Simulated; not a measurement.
Input file of a DFT run on AcSb with the program:

```yaml
crystal:
  lattice:
    - [9.4716511568, 0.0, 0.0]
    - [-4.7358255784, 8.2026905176, 0.0]
    - [0.0, 0.0, 8.3151037432]
  atoms:
    - { symbol: Ac, position: [0.0, 0.0, 0.0] }
    - { symbol: Ac, position: [0.0, 0.0, 0.5] }
    - { symbol: Sb, position: [0.1666666667, 0.3333333333, 0.25] }
    - { symbol: Sb, position: [0.3333333333, 0.1666666667, 0.75] }
    - { symbol: Ac, position: [0.0, 0.5, 0.0] }
    - { symbol: Ac, position: [0.0, 0.5, 0.5] }
    - { symbol: Sb, position: [0.1666666667, 0.8333333333, 0.25] }
    - { symbol: Sb, position: [0.3333333333, 0.6666666667, 0.75] }
    - { symbol: Ac, position: [0.5, 0.0, 0.0] }
    - { symbol: Ac, position: [0.5, 0.0, 0.5] }
    - { symbol: Sb, position: [0.6666666667, 0.3333333333, 0.25] }
    - { symbol: Sb, position: [0.8333333333, 0.1666666667, 0.75] }
    - { symbol: Ac, position: [0.5, 0.5, 0.0] }
    - { symbol: Ac, position: [0.5, 0.5, 0.5] }
    - { symbol: Sb, position: [0.6666666667, 0.8333333333, 0.25] }
    - { symbol: Sb, position: [0.8333333333, 0.6666666667, 0.75] }
basis:
  ecutwfc: 600
  ecutrho_ratio: 5
kpoints:
  mp_grid: { grid: [3, 3, 3] }
hamiltonian:
  xc: pbe
scf:
  occupations: { method: gaussian, width: 0.05 }
output:
  forces: true
  stress: true
  eigenvalues: true
```

The start was a prototype's sites filled with these elements, not a measured cell.

**Question.** Predict the main results.

**Answer.** Pressure -0.1 GPa, gap on the mesh zero (metallic) (PBE, scalar-relativistic).

The output:

```
Pseudopotentials: kind: paw
Pseudopotential: Ac, paw, valence charge 21, recommended cutoff 590 eV (normal), Ac.paw
Pseudopotential: Sb, paw, valence charge 15, recommended cutoff 420 eV (normal), Sb.paw
Crystal: 16 atoms, lattice volume = 646.026 Å³
Basis set: ecut = 600 eV, 21603 PW (Γ), exchange–correlation on 180×180×150 points (8 copies of the dense FFT grid, shifted against one another)
Bands: 173, of which v1, the nominal top of the filled ones, is band 144 counted from 1 (143 counted from 0)
Symmetry: 96 space group operations
Space group: P63/mmc (ITA 194), of the structure as read, at distance tolerance 8.6e-5 Å
k-points: 6 of 27
Initial density: superposition of atomic densities (chi_scale 0.1, normalization cell, long waves kept (reshape's long-wave potential 0.00 eV rms))
Initial wavefunctions: pseudopotential atomic-orbital guess
Functional: x = pbe(κ = 0.804, μ = 0.21951), c = pbe(β = 0.06672)
```

```
SCF iter   1: F=—  HF=-180172.497723 eV  |F-HF|=—  |Δ(HF+E_count)|=         —  Δρ=3.65e-2  dr2=1.36e1  ethr=1.00e-1  ⟨swp⟩=6.7  Hψ=2572  notcnv=0
SCF iter   2: F=—  HF=-180170.402547 eV  |F-HF|=—  |Δ(HF+E_count)|=    2.10e0  Δρ=1.73e-2  dr2=2.90e0  ethr=4.71e-3  ⟨swp⟩=11.2  Hψ=3701  notcnv=3  defer=51
SCF iter   3: F=—  HF=-180169.894735 eV  |F-HF|=—  |Δ(HF+E_count)|=   5.08e-1  Δρ=5.74e-3  dr2=2.71e-1  ethr=9.34e-5  ⟨swp⟩=8.3  Hψ=5469  notcnv=0  defer=3
SCF iter   4: F=—  HF=-180169.911472 eV  |F-HF|=—  |Δ(HF+E_count)|=   1.67e-2  Δρ=1.72e-3  dr2=3.09e-2  ethr=9.34e-5  ⟨swp⟩=6.7  Hψ=2356  notcnv=0  defer=72
SCF iter   5: F=—  HF=-180169.923064 eV  |F-HF|=—  |Δ(HF+E_count)|=   1.16e-2  Δρ=3.34e-4  dr2=7.57e-4  ethr=1.07e-5  ⟨swp⟩=11.2  Hψ=3311  notcnv=1  defer=59
SCF iter   6: F=—  HF=-180169.925004 eV  |F-HF|=—  |Δ(HF+E_count)|=   1.94e-3  Δρ=8.17e-5  dr2=5.36e-5  ethr=2.63e-7  ⟨swp⟩=13.0  Hψ=3168  notcnv=1  defer=23
SCF iter   7: F=—  HF=-180169.925099 eV  |F-HF|=—  |Δ(HF+E_count)|=   9.48e-5  Δρ=2.58e-5  dr2=3.20e-6  ethr=1.86e-8  ⟨swp⟩=8.7  Hψ=2932  notcnv=0  defer=18
SCF iter   8: F=—  HF=-180169.925104 eV  |F-HF|=—  |Δ(HF+E_count)|=   4.61e-6  Δρ=6.06e-6  dr2=2.14e-7  ethr=1.11e-9  ⟨swp⟩=8.2  Hψ=3239  notcnv=0  defer=16
SCF iter   9: F=-180169.925104 eV  HF=-180169.925104 eV  |F-HF|=6.55e-9  |Δ(HF+E_count)|=   2.23e-7  Δρ=1.72e-6  dr2=2.42e-8  ethr=7.43e-11  ⟨swp⟩=8.0  Hψ=3565  notcnv=0  defer=12
```

```
the search or the solves at the SCF's close seem to have found levels that the self-consistency loop had missed (the run counts 3). By its estimate they hold under 1e-12 electrons; where the run keeps them, the occupations were computed again with them
SCF 1 converged in 9 iterations: F = -180169.925104 eV  dr2 = 2.42e-8
SCF converged after 9 iterations
Free energy (F): -180169.925104 eV
E sigma→0 (E₀):  -180169.923031 eV
Entropy (-TS):   -0.004147 eV (-0.259 meV/atom)
Fermi energy:    9.963728 eV
--- Forces (eV/Å), atoms counted from 1 ---
  atom   1  Ac     0.00000000     0.00000000     0.00000000
  atom   2  Ac     0.00000000     0.00000000     0.00000000
  atom   3  Sb     0.00000000     0.00000000     0.00000000
  atom   4  Sb     0.00000000     0.00000000     0.00000000
  atom   5  Ac     0.00000000     0.00000000     0.00000000
  atom   6  Ac     0.00000000     0.00000000     0.00000000
  atom   7  Sb     0.00000000     0.00000000     0.00000000
  atom   8  Sb     0.00000000     0.00000000     0.00000000
  atom   9  Ac     0.00000000     0.00000000     0.00000000
  atom  10  Ac     0.00000000     0.00000000     0.00000000
  atom  11  Sb     0.00000000     0.00000000     0.00000000
  atom  12  Sb     0.00000000     0.00000000     0.00000000
  atom  13  Ac     0.00000000     0.00000000     0.00000000
  atom  14  Ac     0.00000000     0.00000000     0.00000000
  atom  15  Sb     0.00000000     0.00000000     0.00000000
  atom  16  Sb     0.00000000     0.00000000     0.00000000
--- Stress (GPa, compression-positive) ---
       -0.046532       0.000000       0.000000
        0.000000      -0.046532       0.000000
        0.000000       0.000000      -0.089937
  P = ⅓ Tr σ = -0.0610 GPa (-0.610 kbar)
```

Absolute energies hang on the potentials; compare differences alone.

Spin–orbit coupling, which matters for such heavy elements, is left out. The k-mesh is coarse, so small energy differences aren't converged.

The PBE single point behind this (16 atoms in its input) took 3.7 min (wall time) on 2 threads (processor not recorded). The program was a development build.
